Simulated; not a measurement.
A run. Input:

Input:
```yaml
crystal:
  lattice:
    - [2.5039900213, 0.0, 0.0]
    - [-1.2519950106, 2.1685189693, 0.0]
    - [0.0, 0.0, 6.6612]
  atoms:
    - { symbol: B, position: [0.3333333333, 0.6666666667, 0.25] }
    - { symbol: B, position: [0.6666666667, 0.3333333333, 0.75] }
    - { symbol: N, position: [0.3333333333, 0.6666666667, 0.75] }
    - { symbol: N, position: [0.6666666667, 0.3333333333, 0.25] }
kpoints:
  mp_grid: { grid: [11, 11, 4] }
hamiltonian:
  xc: r2scan
  dispersion: d4
  pseudopotentials: { kind: paw }
scf:
  occupations: { method: gaussian, width: 0.05 }
relax:
  f_tol: 0.02
  max_steps: 150
  cell: {}
output: { eigenvalues: true }
```

Output (shortened):

```
Pseudopotential: B, paw, valence charge 3
Pseudopotential: N, paw, valence charge 5
Functional definition: r2SCAN
Crystal: 4 atoms, lattice volume = 36.170 Å³
Basis set: ecut = 500 eV, 907 PW (Γ), exchange–correlation on 80×80×200 points (64 copies of the dense FFT grid, shifted against one another)
Bands: 12, of which v1, the nominal top of the filled ones, is band 8 counted from 1 (7 counted from 0)
Symmetry: 24 space group operations
Space group: P63/mmc (ITA 194), of the structure as read, at distance tolerance 3.3e-5 Å
k-points: 48 of 484
SCF iter   1: F=—  HF=-1088.390851 eV  |F-HF|=—  |Δ(HF+E_count)|=         —  Δρ=8.60e-3  dr2=1.95e-2  dr2_τ=6.87e-1  ethr=1.77e-3  ⟨swp⟩=6.6  Hψ=3613  notcnv=0
preconditioner: auto → none
SCF iter   2: F=—  HF=-1088.520927 eV  |F-HF|=—  |Δ(HF+E_count)|=   1.30e-1  Δρ=5.12e-3  dr2=4.16e-3  dr2_τ=3.03e-4  ethr=1.22e-4  ⟨swp⟩=2.2  Hψ=1554  notcnv=0
SCF iter   3: F=—  HF=-1088.520666 eV  |F-HF|=—  |Δ(HF+E_count)|=   2.61e-4  Δρ=8.92e-4  dr2=2.12e-4  dr2_τ=1.05e-4  ethr=2.60e-5  ⟨swp⟩=2.6  Hψ=1018  notcnv=0
SCF iter   4: F=—  HF=-1088.520648 eV  |F-HF|=—  |Δ(HF+E_count)|=   1.79e-5  Δρ=2.86e-4  dr2=2.11e-5  dr2_τ=1.79e-6  ethr=1.33e-6  ⟨swp⟩=2.0  Hψ=908  notcnv=0
SCF iter   5: F=—  HF=-1088.520642 eV  |F-HF|=—  |Δ(HF+E_count)|=   6.11e-6  Δρ=1.04e-4  dr2=2.37e-6  dr2_τ=2.40e-7  ethr=1.32e-7  ⟨swp⟩=2.0  Hψ=939  notcnv=0
SCF iter   6: F=—  HF=-1088.520643 eV  |F-HF|=—  |Δ(HF+E_count)|=   6.40e-7  Δρ=4.15e-5  dr2=4.22e-7  dr2_τ=9.06e-9  ethr=1.48e-8  ⟨swp⟩=2.0  Hψ=862  notcnv=0
SCF iter   7: F=-1088.520643 eV  HF=-1088.520643 eV  |F-HF|=1.10e-10  |Δ(HF+E_count)|=   3.93e-8  Δρ=5.51e-6  dr2=5.99e-9  dr2_τ=3.40e-10  ethr=6.25e-10  ⟨swp⟩=5.6  Hψ=2711  notcnv=0
SCF 1 converged in 7 iterations: F = -1088.520643 eV  dr2 = 5.99e-9
relax step   1: F+E_penalty+E_count = -1088.52064262 eV  Δ(F+E_penalty+E_count) = +0.000e0 eV  max|allowed force component| = 8.188e-16 eV/Å  Δτ_max = 0.0000 Å  P = -1.619 GPa  Ω = 36.170 Å³  (7 SCF iters, dr2 threshold 1.00e-7 eV, accepted)
Crystal: 4 atoms, lattice volume = 35.857 Å³
Basis set: ecut = 500 eV, 883 PW (Γ), exchange–correlation on 80×80×200 points (64 copies of the dense FFT grid, shifted against one another)
iter 1 solved again at ethr=6.79e-6 eV; its pass at ethr=3.10e-3 eV (dr2=1.09e-3 eV) is discarded
SCF iter   1: F=—  HF=-1088.521298 eV  |F-HF|=—  |Δ(HF+E_count)|=         —  Δρ=1.38e-3  dr2=9.37e-4  dr2_τ=6.96e-4  ethr=6.79e-6  ⟨swp⟩=2.1  Hψ=4389  notcnv=0
preconditioner: auto → none
SCF iter   2: F=—  HF=-1088.521930 eV  |F-HF|=—  |Δ(HF+E_count)|=   6.32e-4  Δρ=5.37e-4  dr2=8.08e-5  dr2_τ=1.80e-5  ethr=5.85e-6  ⟨swp⟩=2.0  Hψ=1061  notcnv=0
SCF iter   3: F=—  HF=-1088.521938 eV  |F-HF|=—  |Δ(HF+E_count)|=   7.30e-6  Δρ=1.63e-4  dr2=9.23e-6  dr2_τ=1.74e-6  ethr=5.05e-7  ⟨swp⟩=2.4  Hψ=974  notcnv=0
SCF iter   4: F=-1088.521940 eV  HF=-1088.521940 eV  |F-HF|=2.64e-7  |Δ(HF+E_count)|=   2.24e-6  Δρ=5.30e-5  dr2=4.00e-7  dr2_τ=5.04e-8  ethr=2.50e-9  ⟨swp⟩=4.4  Hψ=3319  notcnv=0
SCF 2 converged in 4 iterations: F = -1088.521940 eV  dr2 = 4.00e-7
relax step   2: F+E_penalty+E_count = -1088.52194011 eV  Δ(F+E_penalty+E_count) = -1.297e-3 eV  max|allowed force component| = 5.586e-16 eV/Å  Δτ_max = 0.0000 Å  P = -0.573 GPa  Ω = 35.857 Å³  energy of the carried Pulay correction = +9.390e-5 eV  (4 SCF …
Crystal: 4 atoms, lattice volume = 35.694 Å³
iter 1 solved again at ethr=1.88e-6 eV; its pass at ethr=3.10e-3 eV (dr2=3.01e-4 eV) is discarded
SCF iter   1: F=—  HF=-1088.521973 eV  |F-HF|=—  |Δ(HF+E_count)|=         —  Δρ=7.28e-4  dr2=2.60e-4  dr2_τ=1.92e-4  ethr=1.88e-6  ⟨swp⟩=2.2  Hψ=4286  notcnv=0
preconditioner: auto → none
SCF iter   2: F=—  HF=-1088.522155 eV  |F-HF|=—  |Δ(HF+E_count)|=   1.83e-4  Δρ=2.96e-4  dr2=2.36e-5  dr2_τ=4.90e-6  ethr=1.63e-6  ⟨swp⟩=2.0  Hψ=932  notcnv=0
SCF iter   3: F=—  HF=-1088.522159 eV  |F-HF|=—  |Δ(HF+E_count)|=   3.44e-6  Δρ=9.11e-5  dr2=2.71e-6  dr2_τ=5.15e-7  ethr=1.47e-7  ⟨swp⟩=2.4  Hψ=962  notcnv=0
SCF iter   4: F=-1088.522160 eV  HF=-1088.522160 eV  |F-HF|=8.55e-8  |Δ(HF+E_count)|=   8.53e-7  Δρ=2.94e-5  dr2=1.23e-7  dr2_τ=1.59e-8  ethr=2.50e-9  ⟨swp⟩=6.9  Hψ=3186  notcnv=0
SCF 3 converged in 4 iterations: F = -1088.522160 eV  dr2 = 1.23e-7
relax step   3: F+E_penalty+E_count = -1088.52215979 eV  Δ(F+E_penalty+E_count) = -2.197e-4 eV  max|allowed force component| = 3.516e-16 eV/Å  Δτ_max = 0.0000 Å  P = +0.000 GPa  Ω = 35.694 Å³  energy of the carried Pulay correction = +1.432e-4 eV  (4 SCF …
Crystal: 4 atoms, lattice volume = 35.694 Å³
iter 1 solved again at ethr=3.34e-8 eV; its pass at ethr=3.10e-3 eV (dr2=5.35e-6 eV) is discarded
SCF iter   1: F=—  HF=-1088.522018 eV  |F-HF|=—  |Δ(HF+E_count)|=         —  Δρ=4.06e-5  dr2=1.42e-7  dr2_τ=9.19e-8  ethr=3.34e-8  ⟨swp⟩=3.5  Hψ=5308  notcnv=0
preconditioner: auto → none
SCF iter   2: F=—  HF=-1088.522019 eV  |F-HF|=—  |Δ(HF+E_count)|=   1.14e-6  Δρ=1.94e-5  dr2=3.33e-8  dr2_τ=8.18e-9  ethr=8.86e-10  ⟨swp⟩=2.4  Hψ=882  notcnv=0
SCF iter   3: F=—  HF=-1088.522019 eV  |F-HF|=—  |Δ(HF+E_count)|=   6.27e-8  Δρ=6.31e-6  dr2=7.12e-9  dr2_τ=2.26e-9  ethr=2.08e-10  ⟨swp⟩=2.0  Hψ=956  notcnv=0
SCF iter   4: F=-1088.522019 eV  HF=-1088.522019 eV  |F-HF|=3.48e-11  |Δ(HF+E_count)|=  6.69e-10  Δρ=4.43e-7  dr2=2.96e-11  dr2_τ=5.14e-12  ethr=1.00e-12  ⟨swp⟩=3.9  Hψ=2846  notcnv=0
SCF 4 converged in 4 iterations: F = -1088.522019 eV  dr2 = 2.96e-11
relax step   4: F+E_penalty+E_count = -1088.52201906 eV  Δ(F+E_penalty+E_count) = +1.407e-4 eV  max|allowed force component| = 3.701e-16 eV/Å  Δτ_max = 0.0000 Å  P = -0.002 GPa  Ω = 35.694 Å³  stress off target by 4.45e-3 GPa  SCF on the basis re-selected at …
basis re-selected at this cell: Δ(F+E_penalty+E_count) = +1.407e-4 eV, ΔP = -0.002 GPa vs the last step
the relaxation is at rest under the 24 symmetry operations that the run kept from its start: a minimum is not shown …
SCF converged after 4 iterations
Stability not checked: this state was not tested for a lower state beside it, because too few of the mixer's solves of this state at the end of the SCF gave a …
Free energy (F): -1088.522019 eV
Harris-Foulkes:  -1088.522019 eV  (|F-HF|=3.48e-11)
Internal energy: -1088.522019 eV  (E = F + TS)
E sigma→0 (E₀):  -1088.522019 eV
Fermi energy:    7.058866 eV
--- Per-component energies (eV) ---
  E_band       = -46.371926
  E_kinetic    = 367.763633
  E_local      = -687.281541  (includes V_loc(G=0)·N_el)
  E_nonlocal   = 114.212567
  E_hartree    = 222.103826
  E_xc         = -182.170828
  E_vxc        = -252.603103  (∫ρ·V_xc dr)
  E_paw        = -419.722027  (= ΣΔE_a)
  E_vpaw       = -47.101253  (= ΣTr[D̂ρ^β])
  E_aug_tail   = 0.000039  (compensation charges beyond the density's cutoff)
  E_vtau       = 14.430169  (kinetic-family band-sum trace: ∫τ·v_τ [+ j·A + Jᵃ·Aᵃ] dr)
  E_ewald      = -503.053731
  E_disp       = -0.277942  (pairwise vdW)
  E_core_change = -0.096013  (= ΣΔE_core)
  E_smearing   =  0.000000  (= −TS)
  E_closure    = 0.000000  (closes the sum)
  Σ components = -1088.522019   (vs F -1088.522019, Δ=0.00e0)
  [band-id]    e_kinetic+e_local+e_nonlocal+2·e_hartree+e_vxc+e_vpaw+e_augmentation_tail+e_vtau = -46.371838   (vs E_band -46.371926, Δ=8.81e-5)
--- Forces (eV/Å), atoms counted from 1 ---
  atom   1  B      0.00000000     0.00000000     0.00000000
  atom   2  B      0.00000000     0.00000000     0.00000000
  atom   3  N      0.00000000     0.00000000     0.00000000
  atom   4  N      0.00000000     0.00000000     0.00000000
  max |Σ_I F_I| component: 9.25e-18 eV/Å
--- Stress (GPa, compression-positive) ---
       -0.000612       0.000000       0.000000
        0.000000      -0.000612       0.000000
        0.000000       0.000000      -0.004446
  P = ⅓ Tr σ = -0.0019 GPa (-0.019 kbar)
--- Band table (eV; the first three rows and the last of 48) ---
  k-point 0: bands = ["-14.2578", "-13.9544", "-1.8646", "0.3743", "3.2330", "3.2330", "3.2739", "3.2739", "10.2534", "15.7549", "16.9965", "16.9965"]
  k-point 1: bands = ["-14.2157", "-14.0013", "-1.5922", "-0.0315", "3.2389", "3.2389", "3.2679", "3.2679", "10.9993", "14.7396", "17.0162", "17.0162"]
  k-point 2: bands = ["-14.1109", "-14.1109", "-0.8742", "-0.8742", "3.2534", "3.2534", "3.2534", "3.2534", "12.7837", "12.7837", "17.0646", "17.0646"]
  k-point 47: bands = ["-10.3902", "-10.3902", "-3.8049", "-3.8049", "-2.5092", "-2.5092", "4.4612", "4.4612", "9.9375", "9.9375", "17.2930", "17.2930"]
--- Relaxed structure (3 steps of the walk, 3 accepted, 1 SCFs on fresh bases) ---
  F+E_penalty+E_count = -1088.52201906 eV   max|allowed force component| = 3.701e-16 eV/Å   (the final SCF, on the basis selected at the relaxed cell)
  cell:  # Å, volume = 35.6945 Å³
    - [2.4988104839519347, -2.8807779011294117e-11, 0.0]
    - [-1.249405241951019, 2.1640333583596663, 0.0]
    - [0.0, 0.0, 6.60090814241794]
  atoms:
    - { symbol: B, position: [0.33333333333333326, 0.6666666666666666, 0.25] }
    - { symbol: B, position: [0.6666666666666666, 0.33333333333333337, 0.75] }
    - { symbol: N, position: [0.33333333333333326, 0.6666666666666666, 0.75] }
    - { symbol: N, position: [0.6666666666666666, 0.33333333333333337, 0.25] }
```

Cost: roughly 18 core-seconds on shared cores.

Space group P6_3/mmc. Symmetry was held in the r²SCAN+D4 relaxation.

Potentials: the later of the program's two PAW sets.

The program is a plane-wave DFT code.
